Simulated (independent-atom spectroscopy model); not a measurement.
# X-ray reflectivity of Cu / GaAs

Model calculation of the specular X-ray reflectivity by Parratt recursion with Névot-Croce roughness and Henke factors; no beam divergence or background; θ is the grazing angle of incidence, not 2θ. Photon energy 17479.3 eV; layers from the top.

```
layer  density (g/cm³)  thickness (nm)  roughness of its top (nm)
   Cu             7.66            27.5                       0.73
 GaAs             5.32       substrate                       0.28
```

| θ (°) | log₁₀ R |
| --- | --- |
| 0.07 | -0.02 |
| 0.09 | -0.02 |
| 0.11 | -0.03 |
| 0.13 | -0.04 |
| 0.15 | -0.06 |
| 0.17 | -0.13 |
| 0.19 | -0.85 |
| 0.21 | -0.87 |
| 0.23 | -1.70 |
| 0.25 | -1.42 |
| 0.27 | -1.78 |
| 0.29 | -2.25 |
| 0.31 | -1.93 |
| 0.33 | -2.32 |
| 0.35 | -2.80 |
| 0.37 | -2.38 |
| 0.39 | -2.62 |
| 0.41 | -3.38 |
| 0.43 | -2.86 |
| 0.45 | -2.87 |
| 0.47 | -3.60 |
| 0.49 | -3.47 |
| 0.51 | -3.16 |
| 0.53 | -3.55 |
| 0.55 | -4.38 |
| 0.57 | -3.57 |
| 0.59 | -3.61 |
| 0.61 | -4.54 |
| 0.63 | -4.24 |
| 0.65 | -3.84 |
| 0.67 | -4.21 |
| 0.69 | -5.86 |
| 0.71 | -4.27 |
| 0.73 | -4.22 |
| 0.75 | -5.05 |
| 0.77 | -5.08 |
| 0.79 | -4.47 |
| 0.81 | -4.71 |
| 0.83 | -6.16 |
| 0.85 | -4.96 |

The reflectivity stays below one half from 0.19° on. Away from its ends the grid shows 10 minima deeper than 0.02 in log₁₀ R, and log₁₀ R is -5.0 at 0.85°. Above the critical angle this step would barely resolve the fastest fringes.
